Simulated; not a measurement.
Cs2MnF6 in space group Fm-3m (No. 225; Cs on 8c, Mn on 4a, F on 24e) at seven volumes, r²SCAN in a plane-wave PAW code, atoms relaxed in a fixed cubic cell at each. One row is withheld.

```tsv
V (Å³/atom)	P (GPa)	gap on the k-mesh (eV)
18.081	2.31	3.59
18.677	1.38	3.63
19.273	0.64	3.65
19.869	-0.01	3.67
20.465	-0.49	3.70
21.061	?	?
21.657	-1.27	3.73
```

**Question.** Fit the shown pressures and predict the withheld one.

**Answer.** P = (3/2)B₀(x^(7/2) − x^(5/2))[1 + (3/4)(B′ − 4)(x − 1)] with x = (V₀/V)^(2/3). Least squares on the six rows gives V₀ = 19.877 Å³/atom, B₀ = 18.7 GPa, B′ = 5.55. At V = 21.061, x = 0.9622 and P = -0.92 GPa. The run itself gave -0.93 GPa.

**Question.** Do the same for the gap.

**Answer.** A parabola in y = ln(V/V₀) gives E_g = 3.68 + (0.7)y + (-1)y² eV; at y = 0.0579 that is 3.71 eV. The run gave 3.71 eV.

The workflow started from a Materials Project entry (that database holds measured and hypothetical structures alike); the Crystallography Open Database copy checked does not list it. Its standing as an ambient phase is unchecked. The r²SCAN relaxation kept the symmetry of its start; its stability against distortions is not shown here. Spin order of the final state: ferromagnetic, chosen from 3 collinear starts compared on coarse meshes (ties went to the first, and starts can fall back to one state), not a proven ground state. Other orbital occupations within this spin state were not tried. No Hubbard U is applied. Scalar-relativistic: spin–orbit coupling is off unless named, which matters more the heavier the elements.

Potentials: the later of the program's two PAW sets.
